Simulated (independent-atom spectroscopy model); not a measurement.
YEr₃V₄O₁₆: electron backscattering and penetration

Material: YEr₃V₄O₁₆, density 5.347 g/cm³ (from a DFT-relaxed cell). Monte Carlo simulation with 6000 electron tracks, free-atom Dirac elastic cross sections and the Joy-Luo stopping power; no straggling, secondaries or channelling.

Beam tilt 0° from the normal.

| beam (keV) | backscatter coefficient | mean exit energy / beam energy | depth holding 99 % of tracks (nm) | median deposition depth (nm) | radius holding 90 % of exits (nm) |
| --- | --- | --- | --- | --- | --- |
| 2 | 0.29 | 0.68 | 50 | 16 | 24 |
| 20 | 0.32 | 0.71 | 1800 | 540 | 960 |
| 30 | 0.32 | 0.70 | 3400 | 1000 | 1900 |

Run: 1.1 s of CPU time on 1 thread of Intel(R) Xeon(R) Processor @ 2.60GHz (shared host), peak memory 0.87 GiB.
